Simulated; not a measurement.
Monolayer Sc2H2NO2 (M2XT2 MXene (fcc sites)-type, P-3m1 in the vacuum cell, 7 atoms) under equal strain ε along x and y, atoms relaxed, DFT-PBE with PAW potentials. Strained cells keep size and symmetry, so buckling is not allowed; words on stability below refer to the unstrained layer.

| ε (%) | tension xx (N/m) |
|---|---|
| -4 | -10.12 |
| -2 | ? |
| 0 | -0.01 |
| 2 | 4.01 |
| 4 | 7.42 |

Question: Fit the shown tensions and predict the withheld one.

Answer: A parabola gives σ = -0.02 + 219.1ε + (-831)ε² N/m, whose slope estimates C11 + C12. At ε = -0.02 that is -4.73 N/m. The run itself gave -4.69 N/m.

The layer was typed in or built on a layer type; whether it exists free-standing was not checked. Symmetry was held in the PBE relaxation; whether a distortion lowers the energy is not shown. The workflow began spin-polarised and lost its moments.

Potentials: the later of the program's two PAW sets.
